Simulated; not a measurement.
In₂O₃ (corundum, R-3c) under volume change, DFT-PBEsol with PAW potentials, shape and atoms relaxed at each volume.

```
V (Å³/atom)  E − E(relaxed) (meV/atom)  P (GPa)  gap on the k-mesh (eV)
-----------  -------------------------  -------  ----------------------
11.604                            61.1    18.34                    1.63
11.986                            25.8    11.36                    1.47
12.369                             6.1     5.28                    1.29
12.751                             0.0     0.00                    1.12
13.134                             5.5    -4.53                    0.93
13.516                            21.1    -8.38                    0.75
13.899                            45.1   -11.65                    0.58
```

Task: What does a third-order Birch–Murnaghan fit give for V₀, B₀ and B′?

Result: V₀ = 12.75 Å³/atom, B₀ = 161 GPa, B′ = 4.0.

Task: How does the gap respond to pressure near equilibrium?

Result: dE_g/d ln V ≈ -5.9 eV, so dE_g/dP = −(dE_g/d ln V)/B₀ ≈ 37 meV/GPa (for the gap sampled on this mesh).

The workflow started from a Materials Project entry (that database holds measured and hypothetical structures alike); the Crystallography Open Database files this formula in space group No. 167, but the cells were not matched. It is not the phase usual at ambient conditions (space group No. 206). The PBEsol relaxation kept the symmetry of its start; its stability against distortions is not shown here. Spin–orbit coupling is left out wherever it is not named.

Potentials: the later of the program's two PAW sets.
